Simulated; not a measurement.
Molecular dynamics on a 1×1×1 supercell (3 atoms) of PtSe₂ (3R-MoS2 type), relaxed with r2SCAN+rVV10. Forces come from PBEsol: a Nosé-Hoover thermostat at fixed volume, 1000 K, steps of 1.5 fs. Classical nuclei, no spin polarisation; a few dozen steps show the first response, not equilibrium. The structure comes from a prototype and may be hypothetical.

```yaml
crystal:
  lattice:
    - [1.8204971909, 1.0510645433, 5.4845021713]
    - [-1.8204971909, 1.0510645433, 5.4845021713]
    - [0.0, -2.1021290863, 5.4845021714]
  atoms:
    - { symbol: Pt, position: [-0.0007636744, -0.0007636744, -0.0007636744] }
    - { symbol: Se, position: [0.4219829426, 0.4219829426, 0.4219829426] }
    - { symbol: Se, position: [0.2454473985, 0.2454473985, 0.2454473985] }
kpoints:
  mp_grid: { grid: [4, 4, 4] }
hamiltonian:
  xc: pbesol
scf:
  occupations: { method: fermi_dirac, width: 0.086 }
md:
  ensemble: nvt_nose_hoover
  temperature: 1000
  timestep: 1.5
  n_steps: 40
  initial_velocities: maxwell_boltzmann
  seed: 7911
```

Command: `dft run input.yaml --threads 4 --pin off --max-ram 3686MiB --backend cpu --events-out ev --progress --plain --runs-dir out`. Wall time 58 s on 4 threads of Arm Neoverse N1, with other jobs on the host, load about 0.9 per core; peak host memory 0.4 GiB.

| step | t (fs) | T (K) | free energy F from step 0 (meV/atom) | kinetic energy (meV/atom) | largest force (eV/Å) |
| --- | --- | --- | --- | --- | --- |
| 0 | 0 | 1000 | 0.0 | 86.2 | 0.09 |
| 1 | 1.5 | 1000 | 0.0 | 86.2 | 0.08 |
| 2 | 3 | 998 | 0.2 | 86.0 | 0.10 |
| 3 | 4.5 | 993 | 0.6 | 85.6 | 0.15 |
| 4 | 6 | 986 | 1.2 | 85.0 | 0.19 |
| 5 | 7.5 | 977 | 2.0 | 84.2 | 0.23 |
| 6 | 9 | 966 | 3.0 | 83.2 | 0.27 |
| 7 | 10.5 | 953 | 4.1 | 82.1 | 0.30 |
| 8 | 12 | 938 | 5.3 | 80.9 | 0.34 |
| 9 | 13.5 | 923 | 6.7 | 79.5 | 0.37 |
| 10 | 15 | 905 | 8.2 | 78.0 | 0.40 |
| 11 | 16.5 | 887 | 9.8 | 76.4 | 0.43 |
| 12 | 18 | 867 | 11.5 | 74.7 | 0.46 |
| 13 | 19.5 | 847 | 13.3 | 73.0 | 0.49 |
| 14 | 21 | 825 | 15.2 | 71.1 | 0.52 |
| 15 | 22.5 | 803 | 17.1 | 69.2 | 0.55 |
| 16 | 24 | 780 | 19.1 | 67.2 | 0.58 |
| 17 | 25.5 | 756 | 21.2 | 65.2 | 0.60 |
| 18 | 27 | 732 | 23.3 | 63.1 | 0.63 |
| 19 | 28.5 | 708 | 25.5 | 61.0 | 0.65 |
| 20 | 30 | 683 | 27.7 | 58.9 | 0.68 |
| 21 | 31.5 | 658 | 29.9 | 56.7 | 0.70 |
| 22 | 33 | 633 | 32.1 | 54.5 | 0.72 |
| 23 | 34.5 | 608 | 34.4 | 52.4 | 0.74 |
| 24 | 36 | 583 | 36.7 | 50.2 | 0.76 |
| 25 | 37.5 | 558 | 38.9 | 48.0 | 0.78 |
| 26 | 39 | 533 | 41.1 | 45.9 | 0.80 |
| 27 | 40.5 | 508 | 43.4 | 43.8 | 0.82 |
| 28 | 42 | 484 | 45.5 | 41.7 | 0.83 |
| 29 | 43.5 | 460 | 47.7 | 39.7 | 0.85 |
| 30 | 45 | 437 | 49.8 | 37.7 | 0.86 |
| 31 | 46.5 | 415 | 51.9 | 35.7 | 0.87 |
| 32 | 48 | 393 | 53.9 | 33.9 | 0.89 |
| 33 | 49.5 | 372 | 55.8 | 32.0 | 0.89 |
| 34 | 51 | 351 | 57.7 | 30.3 | 0.90 |
| 35 | 52.5 | 332 | 59.6 | 28.6 | 0.91 |
| 36 | 54 | 313 | 61.3 | 27.0 | 0.92 |
| 37 | 55.5 | 295 | 63.0 | 25.4 | 0.92 |
| 38 | 57 | 278 | 64.6 | 24.0 | 0.92 |
| 39 | 58.5 | 262 | 66.1 | 22.6 | 0.92 |
| 40 | 60 | 247 | 67.5 | 21.3 | 0.92 |

The temperature goes from 1000 K to 247 K in 60 fs. The thermostat hasn't had time to restore it. The atoms start on their lattice sites with kinetic energy alone, so much of it first passes into potential energy. 

Positions (Å) and forces (eV/Å) at step 40:
```
Pt  -0.095  -0.004  -0.086     0.666  -0.092   0.632
Se   0.205   0.126   7.134    -0.345  -0.280  -0.388
Se   0.028  -0.116   4.028    -0.321   0.372  -0.244
```
